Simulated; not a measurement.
K₂CrF₆ single point

The input, for the program (plane waves, PAW):

```yaml
crystal:
  lattice:
    - [0.0, 4.11634775, 4.11634775]
    - [4.11634775, 0.0, 4.11634775]
    - [4.11634775, 4.11634775, 0.0]
  atoms:
    - { symbol: Cr, position: [0.0, 0.0, 0.0], spin: 2.0 }
    - { symbol: K, position: [0.25, 0.25, 0.25] }
    - { symbol: K, position: [0.75, 0.75, 0.75] }
    - { symbol: F, position: [0.772165082, 0.227834918, 0.227834918] }
    - { symbol: F, position: [0.227834918, 0.772165082, 0.772165082] }
    - { symbol: F, position: [0.227834918, 0.772165082, 0.227834918] }
    - { symbol: F, position: [0.772165082, 0.227834918, 0.772165082] }
    - { symbol: F, position: [0.227834918, 0.227834918, 0.772165082] }
    - { symbol: F, position: [0.772165082, 0.772165082, 0.227834918] }
  symmetry: { detect: false, time_reversal: true }
kpoints:
  mp_grid: { grid: [5, 5, 5], shift: [0, 0, 0] }
  band_path:
    path:
      - [0.0, 0.0, 0.0]
      - [0.5, 0.0, 0.5]
      - [0.625, 0.25, 0.625]
      - [0.375, 0.375, 0.75]
      - [0.0, 0.0, 0.0]
      - [0.5, 0.5, 0.5]
      - [0.5, 0.25, 0.75]
      - [0.5, 0.0, 0.5]
    npoints: 10
magnetization:
  spin_polarized: true
scf:
  occupations: { method: gaussian, width: 0.0512 }
  lower_state_search: "off"
  max_iter: 200
hamiltonian:
  pseudopotentials: { kind: paw }
  xc: r2scan
basis:
  ecutwfc: 500
  fft_grid_basis: typed
output:
  forces: true
  stress: true
  eigenvalues: true
  bader: true
  populations: true
  elf: true
  write_potential: true
  volumetric_format: npy
  dos:
    e_range: [-12, 8]
    de: 0.05
    projected: { site_lists: { Cr: [Cr], F: [F], K: [K] } }
  write_density: true
checkpoint:
  read: saved_state
```

Command:

```sh
dft run input.yaml --threads 2 --pin off --max-ram 5120MiB --backend cpu --events-out ev --progress --plain --runs-dir out
```

The run starts from an earlier solution of this cell. Magnetic state (reached from a saved solution, and it need not be the lowest): Cr1 up.

Excerpt of what it printed:

```
Pseudopotentials: kind: paw
Pseudopotential: Cr, paw, valence charge 14, recommended cutoff 500 eV (meta_gga), Cr.paw
Pseudopotential: K, paw, valence charge 9, recommended cutoff 500 eV (meta_gga), K.paw
Pseudopotential: F, paw, valence charge 7, recommended cutoff 500 eV (meta_gga), F.paw
Functional definition: r2SCAN
  exchange = r2scan_x(k0 = k0, k1 = k1, a1 = a1)
  correlation = r2scan_c
Crystal: 9 atoms, lattice volume = 139.497 Å³
Basis set: ecut = 500 eV, 3527 PW (Γ), exchange–correlation on 180×180×180 points (64 copies of the dense FFT grid, shifted against one another)
Bands: 47, of which v1, the nominal top of the filled ones, is band 37 counted from 1 (36 counted from 0)
Symmetry: 1 space group operations
k-points: 63 of 125 (time reversal used)
Initial density: read from a saved state, or passed on in memory by an earlier SCF of this step, an earlier step, the calling program or the single point that the run made first
Starting moments: Σ|m| = 2 μB on 1 of 9 sites; this step starts from the density that it was given
Functional: x = r2scan, c = r2scan; τ floored in thin density (d = 2e-4 eV/Å³)
Magnetization: 2.0000 μB (38.0000 up, 36.0000 down)
Absolute magnetization: 2.2121 μB (∫|ρ↑−ρ↓|, with the PAW one-centre terms)
Spin contamination: 0.0215 ħ² per cell (⟨S²⟩ above its minimum at these occupations)
Per-site moments (μB) at R_I (Å): [(1.6674, 0.7737), (-5.790e-5, 1.2030), (-5.790e-5, 1.2030), (0.0049, 0.7737), (0.0049, 0.7737), (0.0049, 0.7737), (0.0049, 0.7737), (0.0049, 0.7737), (0.0049, 0.7737)]
Free energy (F): -11335.7493 eV
Harris-Foulkes:  -11335.7493 eV  (|F-HF|=1.16e-7)
Internal energy: -11335.7493 eV  (E = F + TS)
E sigma→0 (E₀):  -11335.7493 eV
Fermi energy:    2.3022 eV
--- Per-component energies (eV) ---
  E_band       = -895.9318
  E_kinetic    = 2087.3657
  E_local      = -7532.2302  (includes V_loc(G=0)·N_el)
  E_nonlocal   = 535.5087
  E_hartree    = 2948.1229
  E_xc         = -879.6742
  E_vxc        = -1268.7549  (∫ρ·V_xc dr)
  E_paw        = -3989.5536  (= ΣΔE_a)
  E_vpaw       = -701.1412  (= ΣTr[D̂ρ^β])
  E_aug_tail   = 0.0058  (compensation charges beyond the density's cutoff)
  E_vtau       = 87.0679  (kinetic-family band-sum trace: ∫τ·v_τ [+ j·A + Jᵃ·Aᵃ] dr)
  E_ewald      = -4504.4415
  E_core_change = -0.8530  (= ΣΔE_core)
  E_smearing   =  0.0000  (= −TS)
--- Forces (eV/Å), atoms counted from 1 ---
  atom   1  Cr     0.0000     0.0000     0.0000
  atom   2  K     -0.0056     0.0056    -0.0056
  atom   3  K      0.0056    -0.0056     0.0056
  atom   4  F     -1.1188    -0.0141     0.0141
  atom   5  F      1.1188     0.0141    -0.0141
  atom   6  F     -0.0141    -1.1191    -0.0141
  atom   7  F      0.0141     1.1191     0.0141
  atom   8  F      0.0141    -0.0141    -1.1190
  atom   9  F     -0.0141     0.0141     1.1190
--- Stress (GPa, compression-positive) ---
       -5.1071      -0.0926       0.0926
       -0.0927      -5.1088      -0.0926
        0.0927      -0.0925      -5.1082
  P = ⅓ Tr σ = -5.1080 GPa (-51.080 kbar)
--- Löwdin populations: 9 sites ---
  site symbol       q [e]    m [muB]
     0     Cr     12.2717     1.8322
     1      K      8.1488     0.0070
     2      K      8.1488     0.0070
     3      F      7.5237     0.0123
     4      F      7.5237     0.0123
     5      F      7.5237     0.0122
     6      F      7.5237     0.0122
     7      F      7.5237     0.0122
     8      F      7.5237     0.0122
  spilling = 0.0039 (of n_electrons = 74.0000)
--- Bader charges: 9 sites ---
  site symbol  charge [e]  shift [e]    m [muB]
     0     Cr      2.2651     0.0043     1.9146
     1      K      0.9167     0.0000     0.0004
     2      K      0.9166     0.0000     0.0004
     3      F     -0.6831     0.0007     0.0141
     4      F     -0.6831     0.0007     0.0141
     5      F     -0.6831     0.0007     0.0141
     6      F     -0.6831     0.0007     0.0141
     7      F     -0.6831     0.0007     0.0141
     8      F     -0.6831     0.0007     0.0141
```

Origin: a known structure type with other elements, at an estimated volume, so it need not be a known compound.

Cost: 3.2 min on 2 threads of Intel(R) Xeon(R) Platinum 8259CL CPU @ 2.50GHz (Skylake/Cascade Lake), with other jobs on the host, peak memory 1.4 GiB (start from a saved density).
